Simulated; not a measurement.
The relaxed structure here is a generated cell of Si2Mo: the first start was made by placing the elements on the sites of a structure type, and the end was not matched to a known phase here, so it may be hypothetical. Known forms of Si2Mo include space group No. 139.

The end point of a relaxation of Si₂Mo. The numbers are results of r2SCAN (plane waves to 500 eV, PAW, scalar-relativistic), not measurements.

```cif
data_MoSi2
_chemical_formula_sum 'Mo1 Si2'
_space_group_name_H-M_alt 'P 1'
_space_group_IT_number 1
_cell_length_a 4.33650
_cell_length_b 4.33650
_cell_length_c 2.60081
_cell_angle_alpha 90.000
_cell_angle_beta 90.000
_cell_angle_gamma 120.000
loop_
_space_group_symop_operation_xyz
  'x, y, z'
loop_
_atom_site_label
_atom_site_type_symbol
_atom_site_fract_x
_atom_site_fract_y
_atom_site_fract_z
_atom_site_occupancy
Mo1 Mo 0.00000 0.00000 0.90137 1
Si1 Si 0.33333 0.66667 0.59058 1
Si2 Si 0.66667 0.33333 0.59058 1
```

Question: Find the space group and the Wyckoff positions (tolerance 0.01 Å).

Answer: Space group P6mm (No. 183); a = b = 4.3365 Å, c = 2.6008 Å, α = β = 90.00°, γ = 120.00°

| atom | site | symmetry | x | y | z |
|---|---|---|---|---|---|
| Mo | 1a | 6mm | 0.0000 | 0.0000 | 0.9014 |
| Si | 2b | 3m. | 0.3333 | 0.6667 | 0.5906 |

Question: Give the shortest distances between elements (the closest pairs, up to four, under 3.6 Å).

Answer: Si–Si 2.50 Å; Mo–Mo 2.60 Å; Mo–Si 2.63 Å.

| Item | Result |
|---|---|
| Volume per atom | 14.12 Å³ |
| Band gap | zero (metallic) |
| Density of states at the Fermi level | about 0.39 states/eV/atom (0.05 eV Fermi–Dirac broadening, 12×12×18 k-mesh) |

No spin polarisation in the result.

The run could not lose the symmetry of its start: the end is stationary, and may be a saddle point rather than a minimum.

It was reached from a disturbed copy of a P6/mmm (No. 191) cell, against which it lies -0.05 eV/atom.
